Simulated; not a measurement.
## rutile-structured PaTe2

The computed numbers are results of PBE, scalar-relativistic (collinear spin) in a plane-wave PAW code at 420 eV, Γ-centred 4×4×8 mesh, 0.05 eV Gaussian smearing; PAW files: the program's generated set soft_2.

```xyz
6
Lattice="7.4102 0.0000 0.0000 0.0000 7.4102 0.0000 0.0000 0.0000 4.2981" Properties=species:S:1:pos:R:3 pbc="T T T"
Pa    0.0000    0.0000    0.0000
Pa    3.7051    3.7051    2.1490
Te    2.1778    2.1778    0.0000
Te    5.8828    1.5273    2.1490
Te    1.5273    5.8828    2.1490
Te    5.2324    5.2324    0.0000
```

This is a trial structure made by placing the elements on a prototype's sites, so it needn't be the stable form.

Magnetic state: ferromagnetic, site spin moments Pa 0.85 μB.

The run above is the reference. The same cell was run again with other input settings; several of them aren't fit for production, so the rows show the settings' effect and aren't properties of the material.

```tsv
keys changed	outcome	ΔE (meV/atom)	P (GPa)	gap on the mesh (eV)	cell moment (μB)	largest force component (eV/Å)	SCF iterations	rough core-seconds	new warnings
none (reference)	converged	0.0	0.0	metal	2.00	0.002	–	–	–
kpoints.mp_grid.grid: [4, 4, 8] → [5, 5, 10]	converged	0.0	0.0	metal	2.00	0.001	11	90	given moment on shells
hamiltonian.dispersion: "d4"; basis.ecutwfc: 420 → "200 eV"	converged	–	-4.1	0.09	2.00	0.090	12	28	cutoff below recommended; given moment on shells
hamiltonian.xc: "pbe" → "rpbe"	converged	–	1.4	metal	2.00	0.010	11	80	given moment on shells
scf.mixing.preconditioner: "none"; scf.mixing.algorithm: "msr1"; scf.mixing.beta: 0.5; scf.mixing.ndim: 8	converged	0.0	0.0	metal	2.00	0.002	14	120	given moment on shells
basis.xc_grid: 4	converged	0.0	0.0	metal	2.00	0.002	12	80	given moment on shells
```

These changes also left energy (to 0.1 meV/atom), pressure, gap, moment and forces as in the reference: scf.eigensolver.kind: "davidson"; scf.mixing.algorithm: "msr1"; scf.mixing.beta: 0.9; scf.mixing.ndim: 4 | scf.initial_density.chi_scale: 0.3; scf.convergence.dr2_threshold: 1e-08 | scf.mixing.preconditioner: "local_kerker".

ΔE is the energy with the smearing extrapolated to zero. It is left out where the change alters the Hamiltonian or the spin treatment. The varied runs start from atomic densities (corrected by the program's trained start where that serves), with the default search for lower states unless a row changes it, while the reference went on from a saved state, so a magnet may end in another state whatever the setting.

Task: What happens with these changes: scf.occupations.width: 0.05 → 0.005; scf.mixing.algorithm: "broyden"; scf.mixing.beta: 0.05; scf.mixing.ndim: 16?

Result: outcome converged, ΔE (meV/atom) -0.1, P (GPa) 0.0, gap on the mesh (eV) metal, cell moment (μB) 2.00, largest force component (eV/Å) 0.000, SCF iterations 31, rough core-seconds 170, new warnings given moment on shells.

The pair part of a dispersion correction pulls inward (a three-body part mostly pushes out), and in metals and ionic crystals with large ions it often overbinds.

Of the reference: Semilocal functionals without a Hubbard U often give a metal, as here, for f-electron compounds that are insulators. For elements this heavy, spin–orbit coupling would shift levels and gaps; it isn't included here. The run wasn't fully tested for a lower electronic state. Site moments are of spin, integrated over atomic spheres.
